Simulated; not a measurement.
Co$_{6}$W$_{7}$ in space group R-3m (No. 166; Pearson symbol hR13), r²SCAN in a plane-wave PAW code, all energies at zero smearing, with the estimated change up to a 700 eV cutoff added, with one set of potentials and settings (totals compare only within such a set). Cell of 13 atoms (7 W, 6 Co): -103575.982 eV.

| element | reference phase | E (eV/atom) |
|---|---|---|
| W | Im-3m, 1 atoms in the cell | -10398.2538 |
| Co | Fm-3m, 1 atoms in the cell, spin-polarised | -5131.5563 |

Formation energy per atom, worked out: (-103575.982 − 7×(-10398.2538) − 6×(-5131.5563))/13 = 0.087 eV/atom (8 kJ per mol of atoms), at 0 K, without zero-point energy or fitted corrections.

The start of the workflow was typed in or built on a structure type; neither database checked (COD, Materials Project) lists it. Whether it is the stable phase at ambient conditions was not checked. The r²SCAN relaxation kept the symmetry of its start; whether a distortion lowers the energy is not shown. The workflow began spin-polarised and lost its moments. The references are the lowest solids computed at this level, not always the standard phases. Scalar-relativistic: spin–orbit coupling is off unless named, which matters more the heavier the elements.

Potentials: the earlier of the program's two PAW sets. The files were generated under PBE; for other functionals the program regenerates the frozen cores, and for LDA and PBEsol the local potential too.
